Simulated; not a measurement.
A run. Input:

Input:
```yaml
crystal:
  lattice:
    - [-2.9622930626, 2.9622930626, 1.6187201003]
    - [2.9622930626, -2.9622930626, 1.6187201003]
    - [2.9622930626, 2.9622930626, -1.6187201003]
  atoms:
    - { symbol: Sn, position: [0.75, 0.25, 0.5] }
    - { symbol: Sn, position: [0.0, 0.0, 0.0] }
kpoints:
  mp_grid: { grid: [14, 14, 14] }
  band_path:
    path:
      - [[0.0, 0.0, 0.0], [0.0, 0.0, 0.5], [-0.5, 0.5, 0.5], [0.0, 0.0, 0.0], [0.3246496, 0.3246496, -0.3246496]]  # Γ-X-M-Γ-Z
      - [[-0.3246496, 0.6753504, 0.3246496], [-0.5, 0.5, 0.5]]  # Z_0-M
      - [[0.0, 0.0, 0.5], [0.25, 0.25, 0.25], [0.0, 0.5, 0.0], [0.0, 0.0, 0.0]]  # X-P-N-Γ
    npoints: 14
basis: { xc_grid: 2 }
hamiltonian:
  xc: pbe
  pseudopotentials: { kind: paw }
scf:
  n_extra_bands: 8
  convergence: { dr2_threshold: 0.0000000001 }
  occupations: { method: gaussian, width: 0.1 }
checkpoint: { write: metal.run }
output:
  forces: true
  stress: true
  eigenvalues: true
  cutoff_correction: 700 eV
  dos:
    e_range: [-15.0, 12.0]
    de: 0.05
    nscf_kmesh: { grid: [22, 22, 22] }
    projected: { site_lists: { cell: [Sn] } }
```

Output (shortened):

```
Pseudopotential: Sn, paw, valence charge 14
Functional definition: PBE
Crystal: 2 atoms, lattice volume = 56.818 Å³
Basis set: ecut = 420 eV, 1129 PW (Γ), exchange–correlation on 64×64×64 points (8 copies of the dense FFT grid, shifted against one another)
Bands: 22, of which v1, the nominal top of the filled ones, is band 14 counted from 1 (13 counted from 0)
Symmetry: 16 space group operations
Space group: I41/amd (ITA 141), of the structure as read, at distance tolerance 3.8e-5 Å
k-points: 244 of 2744
SCF iter   1: F=—  HF=-12048.341945 eV  |F-HF|=—  |Δ(HF+E_count)|=         —  Δρ=9.58e-4  dr2=3.76e-4  ethr=1.77e-3  ⟨swp⟩=6.4  Hψ=28015  notcnv=0  defer=119
preconditioner: auto → Kerker (q_TF=auto, 2.425 Å⁻¹)
SCF iter   2: F=—  HF=-12048.340730 eV  |F-HF|=—  |Δ(HF+E_count)|=   1.22e-3  Δρ=5.94e-4  dr2=1.68e-4  ethr=1.34e-6  ⟨swp⟩=2.3  Hψ=10477  notcnv=0  defer=159
SCF iter   3: F=—  HF=-12048.340775 eV  |F-HF|=—  |Δ(HF+E_count)|=   4.51e-5  Δρ=2.60e-4  dr2=2.69e-5  ethr=5.99e-7  ⟨swp⟩=2.0  Hψ=8121  notcnv=0  defer=159
SCF iter   4: F=—  HF=-12048.340779 eV  |F-HF|=—  |Δ(HF+E_count)|=   3.32e-6  Δρ=1.15e-4  dr2=5.05e-6  ethr=9.62e-8  ⟨swp⟩=2.0  Hψ=5677  notcnv=0  defer=159
SCF iter   5: F=—  HF=-12048.340775 eV  |F-HF|=—  |Δ(HF+E_count)|=   3.42e-6  Δρ=1.92e-5  dr2=1.56e-7  ethr=1.80e-8  ⟨swp⟩=2.0  Hψ=8122  notcnv=0  defer=159
SCF iter   6: F=—  HF=-12048.340774 eV  |F-HF|=—  |Δ(HF+E_count)|=   7.83e-7  Δρ=1.27e-6  dr2=5.60e-10  ethr=5.57e-10  ⟨swp⟩=2.0  Hψ=8128  notcnv=0  defer=159
SCF iter   7: F=—  HF=-12048.340774 eV  |F-HF|=—  |Δ(HF+E_count)|=  6.28e-10  Δρ=5.31e-7  dr2=1.23e-10  ethr=1.00e-12  ⟨swp⟩=9.2  Hψ=27366  notcnv=0
SCF iter   8: F=-12048.340774 eV  HF=-12048.340774 eV  |F-HF|=1.46e-11  |Δ(HF+E_count)|=  2.00e-11  Δρ=1.43e-7  dr2=1.42e-11  ethr=1.00e-12  ⟨swp⟩=4.0  Hψ=14210  notcnv=0
SCF 1 converged in 8 iterations: F = -12048.340774 eV  dr2 = 1.42e-11
NSCF: frozen V_eff on 115 k-points
NSCF: frozen V_eff on 834 k-points
SCF converged after 8 iterations
Free energy (F): -12048.340774 eV
Harris-Foulkes:  -12048.340774 eV  (|F-HF|=1.46e-11)
Internal energy: -12048.334145 eV  (E = F + TS)
E sigma→0 (E₀):  -12048.337460 eV
Entropy (-TS):   -0.006629 eV (-3.315 meV/atom)
Estimated correction to a cutoff of 700 eV: -0.001861 eV
Fermi energy:    10.059742 eV
--- Per-component energies (eV) ---
  E_band       = -181.342990
  E_kinetic    = 372.260185
  E_local      = -1762.715848  (includes V_loc(G=0)·N_el)
  E_nonlocal   = -64.871315
  E_hartree    = 1087.662129
  E_xc         = -764.829571
  E_vxc        = -191.656082  (∫ρ·V_xc dr)
  E_paw        = -8272.078115  (= ΣΔE_a)
  E_vpaw       = -709.684410  (= ΣTr[D̂ρ^β])
  E_aug_tail   = -0.000001  (compensation charges beyond the density's cutoff)
  E_ewald      = -2643.761608
  E_smearing   = -0.006629  (= −TS)
  E_closure    = 0.000000  (closes the sum)
  Σ components = -12048.340774   (vs F -12048.340774, Δ=0.00e0)
  [band-id]    e_kinetic+e_local+e_nonlocal+2·e_hartree+e_vxc+e_vpaw+e_augmentation_tail = -181.343214   (vs E_band -181.342990, Δ=-2.24e-4)
--- Forces (eV/Å), atoms counted from 1 ---
  atom   1  Sn     0.00000000     0.00000000     0.00000000
  atom   2  Sn     0.00000000     0.00000000     0.00000000
  max |Σ_I F_I| component: 2.08e-17 eV/Å
--- Stress (GPa, compression-positive) ---
       -0.000013       0.000000       0.000000
        0.000000      -0.000013       0.000000
        0.000000       0.000000       0.000144
  P = ⅓ Tr σ = 0.0000 GPa (0.000 kbar)
--- Band table (eV; the first three rows and the last of 244) ---
  k-point 0: bands = ["-11.5321", "-11.4546", "-11.4193", "-11.4046", "-11.2807", "-11.2807", "-11.2708", "-11.2708", "-11.1941", "-11.0957", "-0.7316", "6.3328", "8.2203", "8.2203", "13.1190", "16.0901", "16.0901", "16.5626", "16.6614", "19.7172", "20.3611", "20.8774"]
  k-point 1: bands = ["-11.5283", "-11.4553", "-11.4162", "-11.4072", "-11.2825", "-11.2785", "-11.2697", "-11.2694", "-11.1963", "-11.0995", "-0.6874", "5.9715", "8.2726", "8.4984", "13.3254", "15.6161", "15.8311", "16.6028", "16.6877", "19.9878", "20.2803", "20.5613"]
  k-point 2: bands = ["-11.5173", "-11.4571", "-11.4143", "-11.4070", "-11.2880", "-11.2725", "-11.2669", "-11.2652", "-11.2027", "-11.1104", "-0.5546", "5.2284", "8.4291", "9.0096", "13.9266", "14.7966", "15.2091", "16.4522", "16.6400", "20.0489", "20.2041", "20.6643"]
  k-point 243: bands = ["-11.4668", "-11.4668", "-11.2941", "-11.2941", "-11.2898", "-11.2898", "-11.2783", "-11.2783", "-11.2669", "-11.2669", "2.6500", "2.6500", "5.5185", "5.5185", "14.9010", "14.9010", "19.0558", "19.0558", "22.4416", "22.4416", "22.7785", "22.7785"]
```

Cost: roughly 90 core-seconds on shared cores.

Space group I4_1/amd (β-Sn type). The cell was relaxed with PBE under the symmetry of its start. Spin–orbit coupling is left out wherever it is not named.

Potentials: the later of the program's two PAW sets.

The program is a plane-wave DFT code.
